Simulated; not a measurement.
A starting guess for TePd:

```xyz
2
Lattice="3.3052 0.0000 0.0000 0.0000 3.3052 0.0000 0.0000 0.0000 3.3052" Properties=species:S:1:pos:R:3 pbc="T T T"
Pd     0.0000     0.0000     0.0000
Te     1.6526     1.6526     1.6526
```

Q: What pressure does r²SCAN (plane waves, PAW) find here?

A: 17.6 GPa.

Q: Cell and atoms are relaxed under the start's symmetry. What changes?

A: The volume grows by 12.9 % and the energy changes by -113 meV/atom; space group Pm-3m. Structure at the end of this first relaxation, on a coarse k-mesh:
```xyz
2
Lattice="3.4415 0.0000 0.0000 0.0000 3.4415 0.0000 0.0000 0.0000 3.4415" Properties=species:S:1:pos:R:3 pbc="T T T"
Pd     0.0000     0.0000     0.0000
Te     1.7208     1.7208     1.7208
```

A made-up cell: these elements were put on the sites of a structure type; neither database checked (COD, Materials Project) lists it. COD files the formula under space group No. 194, so this cell is another polymorph or a model. Whether it is the stable phase at ambient conditions was not checked. Symmetry was held in the r²SCAN relaxation; whether a distortion lowers the energy is not shown. No spin polarisation was allowed. Spin–orbit coupling is left out wherever it is not named.

Potentials: the earlier of the program's two PAW sets. The files were generated under PBE; for other functionals the program regenerates the frozen cores, and for LDA and PBEsol the local potential too.
